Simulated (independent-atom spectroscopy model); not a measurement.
Simulated ion backscattering from a thin film (Rutherford cross sections with L'Ecuyer screening, mean atomic weights, no energy loss or resonances); ideal resolution, and atoms about as light as the ion give no peak. Conditions: 2 MeV ⁴He ions, scattering angle 170°.

Q: Which composition gives this spectrum?

```
energy (keV)  relative intensity
         725                 8.0
        1034                 8.3
        1749               100.0
```

In this model the signal per atom, relative to the largest, is 0.0228 for the peak at 725, 0.0551 for the peak at 1034, 1.00 for the peak at 1749.

A. MgSn₂O₅
B. Mg₂Sn₃O₈
C. MgSnO₃
D. Mg₃Sn₂O₇

A: D. Assignments: 725 O, 1034 Mg, 1749 Sn. Intensity over signal per atom gives O 8.0/0.0228 ≈ 350, Mg 8.3/0.0551 ≈ 150, Sn 100.0/1.00 ≈ 100, in the ratio 7 : 3 : 2.
